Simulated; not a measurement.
Relaxed candidate structures of PtSe₂:

A. Pnnm (No. 58), oP6, AFLOW prototype AB2_oP6_58_a_g (as in Fe2C); a = 5.536 Å, b = 5.906 Å, c = 3.856 Å, α = β = γ = 90.00°; Pt 2b (0.000, 0.000, 0.500); Se 4g (0.263, 0.126, 0.000); non-magnetic

B. P4₂/mnm (No. 136), tP6, rutile type; a = b = 5.7371 Å, c = 3.9844 Å, α = β = γ = 90.00°; Pt 2b (0.000, 0.000, 0.500); Se 4g (0.309, 0.309, 0.500); non-magnetic

C. P6₃mc (No. 186), hP6; a = b = 3.7134 Å, c = 11.7154 Å, α = β = 90.00°, γ = 120.00°; Se 2b (0.667, 0.333, 0.445); Se 2a (0.000, 0.000, 0.221); Pt 2b (0.333, 0.667, 0.333); non-magnetic

D. Cmcm (No. 63), oS12; a = 3.707 Å, b = 12.215 Å, c = 5.375 Å, α = 90.00°, β = 90.00°, γ = 90.00°; Pt 4c (0.000, 0.334, 0.250); Se 4c (0.000, 0.697, 0.250); Se 4c (0.000, 0.030, 0.750); non-magnetic

### Question
Order them by energy per atom (lowest first) at the level r2SCAN (plane waves to 500 eV, PAW, scalar-relativistic).

### Answer
C (reference, the lowest among the structures calculated here), D (+0.12 eV/atom), A (+0.23 eV/atom), B (+0.37 eV/atom)

### Question
Which candidates are metallic at this level, and what gaps do the others have?

### Answer
No gap: A, B, D. C: 0.63 eV (no spin-orbit coupling).

2 runs with a doubtful electronic state, a coarser numerical grid, an end not at rest or a source that can't be used are left out. 2 generated cells of layers, chains or molecules, poorly bound without dispersion, are left out. Each run could gain symmetry but not lose that of its start, so entries can be saddle points. All of these are generated cells (placed on structure types, drawn at random, substituted or restacked) that were not matched to a known phase here. Each structure is listed in the lowest spin state found for it. Energies are at zero temperature and pressure, without zero-point motion. No spin polarisation in the result. A magnetic state may lie lower. No dispersion correction is included, so spacings between layers, chains or molecules are soft and tend to come out too large. C is layered, and its gap depends strongly on this spacing: layers too far apart open a gap, while bulk PtSe₂ in its known layered phase is a semimetal. Without spin-orbit coupling the bands of the heavy element are not split, so the gap can be far off.
